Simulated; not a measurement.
**Ca3Ru2N4, one structure, two calculations**

Cell: a computed structure from the Materials Project (it need not be an observed phase), taken as it stands.

Space group C2/c (No. 15); a = 10.9813, b = 8.6038, c = 5.3628 Å, β = 90.77°.

```csv
site,Wyckoff,site symmetry,x,y,z
Ca1,8f,1,0.6155,0.3597,0.0413
Ca5,4e,2,0.5000,0.0993,0.7500
Ru,8f,1,0.2884,0.8820,0.5876
N11,8f,1,0.6123,0.3245,0.5237
N15,8f,1,0.3442,0.9211,0.9309
```

One atom of each set is listed; the run and its k-mesh use a cell of 18 atoms with edges of 6.98, 6.98, 5.36 Å.

First run. All values are calculated (DFT, PBE, plane waves and PAW, scalar-relativistic, collinear spin, 420 eV cutoff, Γ-centred 5×5×6 k-points, Fermi–Dirac smearing 0.05 eV), not measured. Start moments as typed (μB): 1 on each Ru, none on the rest.

| site | V_zz (10²¹ V/m²) | η |
| --- | --- | --- |
| Ca1 | 1.02 | 0.71 |
| Ca5 | 1.82 | 0.91 |
| Ru | 2.97 | 0.95 |
| N11 | -3.08 | 0.87 |
| N15 | -2.53 | 0.36 |

Second run. The same atoms and settings, except that the functional is r2SCAN and the cutoff is 500 eV.

Problem. What does the second run give?

Solution. 

```json
{"site": "Ca1", "V_zz": "1.08", "η": "0.76", "change of V_zz": "+0.06"}
{"site": "Ca5", "V_zz": "1.91", "η": "0.99", "change of V_zz": "+0.09"}
{"site": "Ru", "V_zz": "3.23", "η": "0.96", "change of V_zz": "+0.26"}
{"site": "N11", "V_zz": "-3.40", "η": "0.85", "change of V_zz": "-0.32"}
{"site": "N15", "V_zz": "-2.75", "η": "0.37", "change of V_zz": "-0.22"}
```

The largest change of V_zz is on N11, from -3.08 to -3.40. In per cent, |V_zz| changes by +9 on Ru, +9 to +10 on N (all sites that start above 2).

With no gap above 0.1 eV, as in a metal, the gradients can converge slowly in k. Without spin–orbit coupling (the program notes it for Ru) the gradients can shift by some per cent, and by up to a factor of two, as the program warns. With these PAW files V_zz is typically within 2 to 3 % of all-electron values, but misses above 10 % occur on Ru. Semilocal functionals make gaps too small and can close them, so the real compound need not be a metal. The start moments die out, and the run ends without spin.
For the second run: The program didn't check the stability of this electronic state in full, so a lower one may lie near.

Time and hardware: of two timed runs behind this (inputs of 18 atoms), the shorter took 2.6 min of wall time and the longer 5.6 min, on 2 threads of Arm Neoverse V2. Launch command: `dft run input.yaml --threads 2 --pin off --max-ram 5120MiB --backend cpu --events-out ev --progress --plain --runs-dir out`. The hosts were shared with other jobs. The program was a development build.
